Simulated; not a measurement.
Telling polymorphs of Li₃SbP₂O₈ apart by Li-7

All values are calculated (DFT, PBE, plane waves and PAW, scalar-relativistic, 420 eV cutoff), not measured. Q(Li-7) = -40.10 mb, I = 3/2. The cells come from the Materials Project (computed, not necessarily observed phases), with the atoms as given. Forces reach 0.3 eV/Å in them. Spin–orbit coupling is left out.

(1) Rank the structures by their largest Li-7 |C_Q|, smallest first.
A.
Li3SbP2O8
Space group R3:H (No. 146); a = 9.4806, c = 19.0061 Å, γ = 120.00°.

```
site  Wyckoff  site symmetry       x       y       z
 Li1       9b              1  0.2512  0.9647  0.5876
 Li2       9b              1  0.3337  0.2736  0.4129
 Li4       3a             3.  0.0000  0.0000  0.9975
 Li5       3a             3.  0.0000  0.0000  0.5118
 Li6       3a             3.  0.0000  0.0000  0.6535
Sb10       3a             3.  0.0000  0.0000  0.1550
Sb11       3a             3.  0.0000  0.0000  0.3415
Sb12       3a             3.  0.0000  0.0000  0.8445
 P13       9b              1  0.3331  0.9971  0.4196
 P14       9b              1  0.3310  0.3340  0.5790
 O19       9b              1  0.4879  0.1780  0.4105
 O20       9b              1  0.1818  0.6911  0.5860
 O21       9b              1  0.2247  0.9962  0.6923
 O22       9b              1  0.6008  0.6715  0.4929
 O23       9b              1  0.1794  0.0243  0.4178
 O24       9b              1  0.9191  0.5792  0.5104
 O25       9b              1  0.9912  0.7502  0.3130
 O26       9b              1  0.1624  0.1797  0.5766
```
B.
Li3SbP2O8
```cif
data_Li3SbP2O8
_symmetry_space_group_name_H-M 'P2_1/m'
_symmetry_Int_Tables_number 11
_cell_length_a 4.7680
_cell_length_b 6.4681
_cell_length_c 10.5923
_cell_angle_alpha 90.000
_cell_angle_beta 91.462
_cell_angle_gamma 90.000
loop_
_atom_site_label
_atom_site_type_symbol
_atom_site_symmetry_multiplicity
_atom_site_Wyckoff_symbol
_atom_site_fract_x
_atom_site_fract_y
_atom_site_fract_z
Li1 Li 2 a 0.0000 0.0000 0.0000
Li3 Li 2 e 0.4915 0.2500 0.7857
Li4 Li 2 d 0.5000 0.0000 0.5000
Sb Sb 2 e 0.9858 0.7500 0.7183
P9 P 2 e 0.4138 0.7500 0.9171
P10 P 2 e 0.9031 0.2500 0.5903
O13 O 2 e 0.7161 0.2500 0.9515
O14 O 2 e 0.7363 0.7500 0.9211
O15 O 4 f 0.2875 0.9405 0.8386
O17 O 4 f 0.7727 0.4422 0.6550
O19 O 2 e 0.2220 0.2500 0.5873
O20 O 2 e 0.2416 0.7500 0.5486
```

Answers

(1) B (0.122 MHz), A (0.256 MHz).

Of two timed runs behind this (inputs of 28 to 42 atoms), the shorter took 1.8 min of wall time and the longer 2.2 min, on one thread of Arm Neoverse V1. Launch command: `dft run input.yaml --threads 1 --pin off --max-ram 2560MiB --backend cpu --events-out ev --progress --plain --runs-dir out`. The hosts were shared, so the times are rough. The program was a development build.
